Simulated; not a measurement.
SnS (rock salt), relaxed with r²SCAN (plane waves, PAW): a = 5.807 Å, b = 5.807 Å, c = 5.807 Å, α = 90.00°, β = 90.00°, γ = 90.00°.

```
Item                  Result
--------------------  ------
ΔH_f (eV/atom)         -0.39
B₀ by P(V) fit (GPa)    58.4
```

**Question.** The same phase is relaxed and computed with PBE in the same code. What are the cell and these values now?

**Answer.** a = b = c = 5.8446 Å, α = β = γ = 90.00°.

ΔH_f (eV/atom): -0.41
B₀ by P(V) fit (GPa): 53.8

Not the usual ambient phase: SnS, rock salt. All cells were relaxed under the symmetry of their starts (and spin orders); stability against distortions was not tested throughout. Spin–orbit coupling is left out wherever it is not named.

Potentials: the later of the program's two PAW sets.

The program is a plane-wave DFT code.

Formation energies count from the lowest solids of the elements computed at the same level, not from gases.
